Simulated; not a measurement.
FeBiO$_{3}$ (cubic perovskite, Pm-3m) at seven volumes, the unnamed program at the r²SCAN level (PAW), shape and atoms relaxed at each. One row is withheld.

| V (Å³/atom) | P (GPa) |
|---|---|
| 10.751 | 21.72 |
| 11.105 | 13.32 |
| 11.460 | ? |
| 11.814 | 0.00 |
| 12.168 | -5.20 |
| 12.523 | -9.63 |
| 12.877 | -13.39 |

Fit the shown pressures and predict the withheld one.

P = (3/2)B₀(x^(7/2) − x^(5/2))[1 + (3/4)(B′ − 4)(x − 1)] with x = (V₀/V)^(2/3). Least squares on the six rows gives V₀ = 11.814 Å³/atom, B₀ = 188 GPa, B′ = 4.35. At V = 11.460, x = 1.0205 and P = 6.11 GPa. The run itself gave 6.12 GPa.

A made-up cell: these elements were put on the sites of a structure type; neither database checked (COD, Materials Project) lists it. It is not the phase usual at ambient conditions (space group No. 161). Symmetry was held in the r²SCAN relaxation, as lowered by the spin order; whether a distortion lowers the energy is not shown. The final state is antiferromagnetic, chosen from 4 collinear starts compared on coarse meshes (ties went to the first, and starts can fall back to one state), not a proven ground state. Other orbital occupations within this spin state were not tried. No Hubbard U is applied. Spin–orbit coupling is left out wherever it is not named.

Potentials: the later of the program's two PAW sets.
